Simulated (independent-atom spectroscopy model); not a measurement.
# Angle-resolved photoemission from 9.1 nm TiO₂ on Si

Calculated: angle-resolved photoelectron peak ratio of a uniform film on a substrate, with effective attenuation lengths from TPP-2M inelastic mean free paths (nominal band gaps) corrected for elastic scattering by the single-scattering albedo, Dirac-Hartree-Slater cross sections, magic-angle geometry in the dipole approximation. Angles are from the surface normal. Film TiO₂ (4.22 g/cm³) on Si (2.33 g/cm³), photon energy 1486.7 eV, peaks O 1s (film) and Si 2s (substrate).

Attenuation lengths: 1.74 nm for the film peak in the film, 2.32 nm for the substrate peak in the film and 2.75 nm in the substrate.

The ratio is R = R∞·[1 − exp(−d/(L_f cos θ))]/exp(−d/(L_s cos θ)), with L_f and L_s the first two lengths and R∞ = 2.453 the ratio of the bulk signals, which holds the third.

```
emission angle (°)  film/substrate ratio
                 0                   123
                10                   131
                20                   158
                30                   226
```
